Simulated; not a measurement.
Level of theory: DFT PBE, scalar-relativistic, plane waves, PAW. All cells share a 420 eV cutoff and Γ-centred k meshes spaced at most about 0.3 Å⁻¹ (about 0.25 or finer for metals, 2π included). No spin polarisation in the final relaxations.

All energies are static (0 K, no zero-point motion). All come from trial cells, and lower structures may exist.

Question: Order these relaxed structures of La2N2O by energy, lowest first, with the energy over the lowest of them.
A.

```cif
data_structure
_symmetry_space_group_name_H-M 'P-3m1'
_symmetry_Int_Tables_number 164
_cell_length_a 3.9560
_cell_length_b 3.9560
_cell_length_c 6.3122
_cell_angle_alpha 90.000
_cell_angle_beta 90.000
_cell_angle_gamma 120.000
_cell_volume 85.55
loop_
_atom_site_label
_atom_site_type_symbol
_atom_site_symmetry_multiplicity
_atom_site_Wyckoff_symbol
_atom_site_fract_x
_atom_site_fract_y
_atom_site_fract_z
_atom_site_occupancy
La1 La 2 d 0.33333 0.66667 0.24670 1
N1 N 2 d 0.33333 0.66667 0.63125 1
O1 O 1 a 0.00000 0.00000 0.00000 1
```

B.

```cif
data_structure
_symmetry_space_group_name_H-M 'C2/m'
_symmetry_Int_Tables_number 12
_cell_length_a 7.3209
_cell_length_b 3.6291
_cell_length_c 7.0613
_cell_angle_alpha 90.000
_cell_angle_beta 120.463
_cell_angle_gamma 90.000
_cell_volume 161.71
loop_
_atom_site_label
_atom_site_type_symbol
_atom_site_symmetry_multiplicity
_atom_site_Wyckoff_symbol
_atom_site_fract_x
_atom_site_fract_y
_atom_site_fract_z
_atom_site_occupancy
La1 La 4 i 0.25071 0.00000 0.73887 1
N1 N 4 i 0.03247 0.50000 0.42162 1
O1 O 2 a 0.00000 0.00000 0.00000 1
```

C.

```cif
data_structure
_symmetry_space_group_name_H-M 'P3m1'
_symmetry_Int_Tables_number 156
_cell_length_a 4.0212
_cell_length_b 4.0212
_cell_length_c 6.4013
_cell_angle_alpha 90.000
_cell_angle_beta 90.000
_cell_angle_gamma 120.000
_cell_volume 89.64
loop_
_atom_site_label
_atom_site_type_symbol
_atom_site_symmetry_multiplicity
_atom_site_Wyckoff_symbol
_atom_site_fract_x
_atom_site_fract_y
_atom_site_fract_z
_atom_site_occupancy
La1 La 1 a 0.00000 0.00000 0.03860 1
La2 La 1 c 0.66667 0.33333 0.54834 1
N1 N 1 c 0.66667 0.33333 0.16452 1
N2 N 1 b 0.33333 0.66667 0.74555 1
O1 O 1 b 0.33333 0.66667 0.50299 1
```

D.

```cif
data_structure
_symmetry_space_group_name_H-M 'Immm'
_symmetry_Int_Tables_number 71
_cell_length_a 3.7055
_cell_length_b 6.4768
_cell_length_c 6.5968
_cell_angle_alpha 90.000
_cell_angle_beta 90.000
_cell_angle_gamma 90.000
_cell_volume 158.32
loop_
_atom_site_label
_atom_site_type_symbol
_atom_site_symmetry_multiplicity
_atom_site_Wyckoff_symbol
_atom_site_fract_x
_atom_site_fract_y
_atom_site_fract_z
_atom_site_occupancy
La1 La 4 j 0.50000 0.00000 0.25071 1
N1 N 4 h 0.00000 0.11304 0.50000 1
O1 O 2 a 0.00000 0.00000 0.00000 1
```

Answer: B (0 meV/atom), D (271 meV/atom), C (470 meV/atom), A (509 meV/atom). Forms: B C2/m; D Immm; C P3m1; A P-3m1. Counting N or O atoms around La (for each partner element, those within 1.25 times its shortest distance or 1.15 times the sum of covalent radii, where it is the nearest in units of that sum or under 1.3; a plus sign parts groups by distance over the sum of covalent radii; a slash parts the counts of unlike sites): B has La 7+1; D has La 6+2; C has La 3+3/7; A has La 4+3. B holds N–N pairs (shortest 1.41 Å); D holds N–N pairs (shortest 1.46 Å) (bonds between like non-metal atoms; other contacts aren't counted).

Cells relaxed within their symmetry can be saddle points. The C2/m cell of La2N2O came from shaking the P-3m1 one. Some types were kept out of the candidates beforehand, so the set may lack a known form.

Time and hardware: 4 of the runs behind this (PBE cell relaxation; inputs of 5 atoms) needed 39 to 99 s of wall time each, on one thread of Intel Xeon 6975P-C (Granite Rapids). Launch command: `dft run input.yaml --threads 1 --pin off --max-ram 2560MiB --backend cpu --events-out ev --progress --plain --runs-dir out`. The hosts were shared, so the times are rough. The program was a development build.
